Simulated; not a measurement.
K2S:
```xyz
3
Lattice="0.0000 3.7031 3.7031 3.7031 0.0000 3.7031 3.7031 3.7031 0.0000" Properties=species:S:1:pos:R:3 pbc="T T T"
K      1.8516     1.8516     1.8516
K      5.5547     5.5547     5.5547
S      0.0000     0.0000     0.0000
```

Relaxed with r²SCAN. Special points in fractions of this cell's reciprocal vectors: Γ (0.000, 0.000, 0.000); X (0.500, 0.000, 0.500); U (0.625, 0.250, 0.625); K (0.375, 0.375, 0.750); L (0.500, 0.500, 0.500); W (0.500, 0.250, 0.750).

Question: List the band energies nearest the valence-band maximum at these points for r²SCAN in a plane-wave PAW code.

Answer: In eV from the valence-band maximum; about four levels below and three above (degenerate sets whole), none deeper than 8.9 eV; points with the same levels are listed once.

```json
[
 {"k": "Γ", "below": "-0.20 -0.20 -0.20", "above": "2.75 5.95 5.95"},
 {"k": "X", "below": "-0.71 0.00 0.00", "above": "3.71 5.89 7.18"},
 {"k": "U", "below": "-0.53 -0.20 -0.01", "above": "3.94 6.03 6.88"},
 {"k": "L", "below": "-0.60 -0.07 -0.07", "above": "4.95 5.60 6.25 6.25"},
 {"k": "W", "below": "-0.36 -0.36 -0.02", "above": "3.93 6.34 6.34"}
]
```

Space group Fm-3m (anti-fluorite). The cell was relaxed with r²SCAN under the symmetry of its start; of distortions, only those at the zone centre were tested.

Potentials: the later of the program's two PAW sets.
